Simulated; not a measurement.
IrOs$_{3}$:
```
CELL_PARAMETERS angstrom
      3.85705     0.00000     0.00000
      0.00000     3.85705     0.00000
      0.00000     0.00000     3.85705
ATOMIC_POSITIONS crystal
  Os 0.00000 0.50000 0.50000
  Os 0.50000 0.50000 0.00000
  Os 0.50000 0.00000 0.50000
  Ir 0.00000 0.00000 0.00000
```

Relaxed with PBE. Special points in fractions of this cell's reciprocal vectors: Γ (0.000, 0.000, 0.000); X (0.000, 0.500, 0.000); M (0.500, 0.500, 0.000); R (0.500, 0.500, 0.500).

Problem. List the band energies nearest the Fermi level at these points for PBE with spin–orbit coupling (plane waves, PAW).

Solution. In eV from the Fermi level; about four levels below and three above (degenerate sets whole), none deeper than 8.9 eV; points with the same levels are listed once.

| k | below | above |
|---|---|---|
| Γ | -0.25 -0.25 -0.25 -0.25 | 1.69 1.69 1.69 1.69 |
| X | -0.76 -0.76 -0.58 -0.58 | 0.54 0.54 1.15 1.15 |
| M | -0.15 -0.15 -0.12 -0.12 | 3.55 3.55 3.76 3.76 |
| R | -0.58 -0.58 -0.58 -0.58 -0.45 -0.45 | 1.56 1.56 1.61 1.61 1.61 1.61 |

Space group Pm-3m (Cu3Au type). The start of the workflow was typed in or built on a structure type; neither database checked (COD, Materials Project) lists it. Whether it is the stable phase at ambient conditions was not checked. The cell was relaxed with PBE under the symmetry of its start; whether a distortion lowers the energy is not shown. No spin polarisation was allowed.

Potentials: the earlier of the program's two PAW sets.
